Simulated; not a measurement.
CaI₂ (CdI2 type), relaxed with r²SCAN (plane waves, PAW): a = b = 4.518 Å, c = 7.250 Å, α = β = 90.00°, γ = 120.00°.

```
Quantity        Value
--------------  -----
gap (eV)         4.15
ΔH_f (eV/atom)  -1.87
```

The same phase is relaxed and computed with r²SCAN+D4 in the same code. What are the cell and these values now?

a = 4.490 Å, b = 4.490 Å, c = 7.057 Å, α = 90.00°, β = 90.00°, γ = 120.00°.

- gap (eV) = 4.02
- ΔH_f (eV/atom) = -1.87

Standing as an ambient phase not checked: CaI2, CdI2 type. Weakly bound layers, chains or molecules computed without a dispersion correction, so cells and soft constants are ill determined: CaI2, CdI2 type with r²SCAN. All cells were relaxed under the symmetry of their starts (and spin orders); stability against distortions was not tested throughout. Spin–orbit coupling is left out wherever it is not named.

Potentials: the later of the program's two PAW sets.

The program is a plane-wave DFT code.

Formation energies count from the lowest solids of the elements computed at the same level, not from gases.
